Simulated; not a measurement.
Consider the following.

YMnO₃:
```cif
data_Mn4O12Y4
_chemical_formula_sum 'Y4 Mn4 O12'
_space_group_name_H-M_alt 'P 1'
_space_group_IT_number 1
_cell_length_a 5.81976
_cell_length_b 7.37305
_cell_length_c 5.26799
_cell_angle_alpha 90.000
_cell_angle_beta 90.000
_cell_angle_gamma 90.000
loop_
_space_group_symop_operation_xyz
  'x, y, z'
loop_
_atom_site_label
_atom_site_type_symbol
_atom_site_fract_x
_atom_site_fract_y
_atom_site_fract_z
_atom_site_occupancy
Y1 Y 0.41663 0.25000 0.98207 1
Y2 Y 0.91663 0.25000 0.51793 1
Y3 Y 0.58337 0.75000 0.01793 1
Y4 Y 0.08337 0.75000 0.48207 1
Mn1 Mn 0.00000 0.00000 0.00000 1
Mn2 Mn 0.50000 0.50000 0.50000 1
Mn3 Mn 0.00000 0.50000 0.00000 1
Mn4 Mn 0.50000 0.00000 0.50000 1
O1 O 0.03808 0.25000 0.11289 1
O2 O 0.53808 0.25000 0.38711 1
O3 O 0.96192 0.75000 0.88711 1
O4 O 0.46192 0.75000 0.61289 1
O5 O 0.32600 0.55379 0.20206 1
O6 O 0.82600 0.94621 0.29794 1
O7 O 0.67400 0.05379 0.79794 1
O8 O 0.17400 0.44621 0.70206 1
O9 O 0.67400 0.44621 0.79794 1
O10 O 0.17400 0.05379 0.70206 1
O11 O 0.32600 0.94621 0.20206 1
O12 O 0.82600 0.55379 0.29794 1
```
The run is spin-polarised.

This is the r²SCAN-relaxed structure.

Problem. All from r²SCAN in a plane-wave PAW code, unless another level is named. Give the magnetic order.

Solution. ferromagnetic.

Problem. And the Bader charges?

Solution. Y +2.24, Mn +1.77, O -1.35 to -1.32 e.

Space group Pnma. A made-up cell: these elements were put on the sites of a structure type; the Crystallography Open Database copy checked does not list it. COD files the formula under space group No. 185, 194, so this cell is another polymorph or a model. Its standing as an ambient phase is unchecked. The cell was relaxed with r²SCAN under the symmetry of its start; whether a distortion lowers the energy is not shown. Magnetic state: ferromagnetic, chosen from 2 collinear starts compared on coarse meshes (ties went to the first, and starts can fall back to one state), not a proven ground state. The program gave a warning on the electronic state, which may not be the lowest. No Hubbard U is applied.

Potentials: the later of the program's two PAW sets.
